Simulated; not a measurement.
## How much do the gradients of TlAg₃Te₂ depend on the method?

Cell: a structure deposited in the COD, its atoms then relaxed with PBE in this cell.

Space group Cmmm (No. 65); a = 4.6000, b = 15.4500, c = 4.7600 Å.

| site | Wyckoff | site symmetry | x | y | z |
| --- | --- | --- | --- | --- | --- |
| Tl | 2a | mmm | 0.0000 | 0.0000 | 0.0000 |
| Ag2 | 2c | mmm | 0.5000 | 0.0000 | 0.5000 |
| Ag3 | 4i | m2m | 0.5000 | 0.1952 | 0.0000 |
| Te | 4j | m2m | 0.5000 | 0.3495 | 0.5000 |

One atom of each set is listed; the run and its k-mesh use a cell of 6 atoms with edges of 8.06, 8.06, 4.76 Å.

First run. Level of theory: DFT, PBE, plane waves and PAW, scalar-relativistic, 420 eV cutoff, Γ-centred 8×8×7 k-points, Fermi–Dirac smearing 0.05 eV.

| site | V_zz (10²¹ V/m²) | η |
| --- | --- | --- |
| Tl | -11.20 | 0.84 |
| Ag2 | 6.24 | 0.03 |
| Ag3 | 1.90 | 0.06 |
| Te | -4.62 | 0.48 |

Second run. The same atoms and settings, except that the functional is r2SCAN and the cutoff is 500 eV.

(1) Given the first result, estimate the second.

Answers

(1) 

```json
{"site": "Tl", "V_zz": "-11.02", "η": "0.96", "change of V_zz": "+0.18"}
{"site": "Ag2", "V_zz": "7.86", "η": "0.05", "change of V_zz": "+1.62"}
{"site": "Ag3", "V_zz": "2.28", "η": "0.40", "change of V_zz": "+0.38"}
{"site": "Te", "V_zz": "-5.66", "η": "0.22", "change of V_zz": "-1.04"}
```

The largest change of V_zz is on Ag2, from 6.24 to 7.86. In per cent, |V_zz| changes by -2 on Tl, +26 on Ag, +23 on Te (all sites that start above 2). Where |V_zz| stays above 0.1, η moves most on Ag3, from 0.06 to 0.40.

The run finds no gap above 0.1 eV (a metal, or nearly one), so the gradients can move by 10 % or more with the k-mesh. Spin–orbit coupling is left out, which by the program's warning shifts gradients at and beside heavy atoms such as Tl by some per cent, and by up to a factor of two.
For the first run: At this cell the principal stresses reach 5 GPa in size with PBE, which can matter for small gradients.
For the second run: At this cell the principal stresses reach 6 GPa in size with r2SCAN, which can matter for small gradients.

Time and hardware: of two timed runs behind this (inputs of 6 atoms), the shorter took 5.2 min of wall time and the longer 6.6 min, on one thread of Arm Neoverse N1. Launch command: `dft run input.yaml --threads 1 --pin off --max-ram 3072MiB --backend cpu --events-out ev --progress --plain --runs-dir out`. The hosts were shared, and the program was a development build.
